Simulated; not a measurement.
InPt$_{3}$C:
Space group Pm-3m (No. 221); a = b = c = 4.1975 Å, α = β = γ = 90.00°

```
atom  site  symmetry       x       y       z
----  ----  --------  ------  ------  ------
In      1a      m-3m  0.0000  0.0000  0.0000
Pt      3c    4/mm.m  0.0000  0.5000  0.5000
C       1b      m-3m  0.5000  0.5000  0.5000
```

Relaxed with PBEsol.

Q: Which orbitals make up the states near the Fermi level in PBEsol in a plane-wave PAW code?

A: Within 0.5 eV of the Fermi level: Pt 5d 57 %, C 2p 17 %, In 5p 9 %, In 5s 8 %, Pt 6s 6 %. Projections are on Löwdin-orthogonalised atomic valence shells; empty p or d shells of many metals are not among them.

Q: Tabulate the density of states.

A: States/eV per cell of 5 atoms, in 0.25 eV bins, energy from the Fermi level.

| E (eV) | total | Pt 5d | In 5p | C 2p |
|---|---|---|---|---|
| -7.85 | 1.31 | 0.53 | 0.06 | 0.44 |
| -7.60 | 2.31 | 1.05 | 0.09 | 0.51 |
| -7.35 | 3.74 | 1.75 | 0.14 | 0.73 |
| -7.10 | 3.15 | 1.49 | 0.08 | 0.72 |
| -6.85 | 2.18 | 1.12 | 0.06 | 0.73 |
| -6.60 | 2.58 | 1.45 | 0.09 | 0.81 |
| -6.35 | 2.12 | 1.28 | 0.05 | 0.65 |
| -6.10 | 2.44 | 1.59 | 0.11 | 0.59 |
| -5.85 | 2.74 | 1.89 | 0.24 | 0.39 |
| -5.60 | 2.99 | 1.96 | 0.55 | 0.13 |
| -5.35 | 3.75 | 2.67 | 0.60 | 0.15 |
| -5.10 | 7.58 | 5.80 | 1.05 | 0.24 |
| -4.85 | 7.30 | 5.63 | 0.90 | 0.47 |
| -4.60 | 5.01 | 3.90 | 0.47 | 0.43 |
| -4.35 | 4.82 | 4.07 | 0.33 | 0.25 |
| -4.10 | 5.97 | 5.47 | 0.29 | 0.06 |
| -3.85 | 2.85 | 2.65 | 0.09 | 0.03 |
| -3.60 | 6.13 | 5.62 | 0.19 | 0.10 |
| -3.35 | 6.13 | 5.45 | 0.26 | 0.16 |
| -3.10 | 7.74 | 6.68 | 0.35 | 0.28 |
| -2.85 | 5.34 | 4.77 | 0.21 | 0.09 |
| -2.60 | 6.74 | 6.40 | 0.06 | 0.10 |
| -2.35 | 7.49 | 7.10 | 0.06 | 0.11 |
| -2.10 | 4.20 | 3.83 | 0.09 | 0.05 |
| -1.85 | 2.52 | 2.27 | 0.06 | 0.03 |
| -1.60 | 2.42 | 2.27 | 0.03 | 0.02 |
| -1.35 | 3.02 | 2.95 | 0.01 | 0.03 |
| -1.10 | 2.11 | 2.08 | 0.01 | 0.01 |
| -0.85 | 0.91 | 0.73 | 0.10 | 0.05 |
| -0.60 | 5.82 | 4.10 | 0.51 | 0.72 |
| -0.35 | 3.19 | 2.11 | 0.29 | 0.49 |
| -0.10 | 2.30 | 1.29 | 0.23 | 0.39 |
| 0.15 | 2.46 | 1.24 | 0.21 | 0.48 |
| 0.40 | 2.13 | 0.89 | 0.15 | 0.43 |
| 0.65 | 5.14 | 1.96 | 0.22 | 1.13 |
| 0.90 | 1.84 | 0.61 | 0.12 | 0.29 |
| 1.15 | 0.79 | 0.27 | 0.09 | 0.09 |
| 1.40 | 0.49 | 0.15 | 0.12 | 0.05 |
| 1.65 | 0.71 | 0.16 | 0.29 | 0.07 |
| 1.90 | 0.88 | 0.18 | 0.42 | 0.09 |
| 2.15 | 1.10 | 0.20 | 0.54 | 0.12 |
| 2.40 | 1.71 | 0.30 | 0.80 | 0.19 |
| 2.65 | 2.41 | 0.42 | 0.93 | 0.24 |
| 2.90 | 2.59 | 0.49 | 0.81 | 0.24 |
| 3.15 | 2.24 | 0.51 | 0.69 | 0.22 |
| 3.40 | 2.89 | 0.56 | 0.98 | 0.30 |
| 3.65 | 2.42 | 0.42 | 0.74 | 0.27 |
| 3.90 | 2.39 | 0.37 | 0.73 | 0.26 |
| 4.15 | 2.27 | 0.35 | 0.62 | 0.27 |
| 4.40 | 1.97 | 0.31 | 0.51 | 0.27 |
| 4.65 | 1.96 | 0.30 | 0.47 | 0.27 |

The start of the workflow was typed in or built on a structure type; neither database checked (COD, Materials Project) lists it. Whether it is the stable phase at ambient conditions was not checked. The PBEsol relaxation kept the symmetry of its start. At this level the phase is dynamically unstable (imaginary phonons). No spin polarisation was allowed. Its formation energy is positive at this level, so the cell may be metastable or incomplete. Scalar-relativistic: spin–orbit coupling is off unless named, which matters more the heavier the elements.

Potentials: the earlier of the program's two PAW sets. The files were generated under PBE; for other functionals the program regenerates the frozen cores, and for LDA and PBEsol the local potential too.
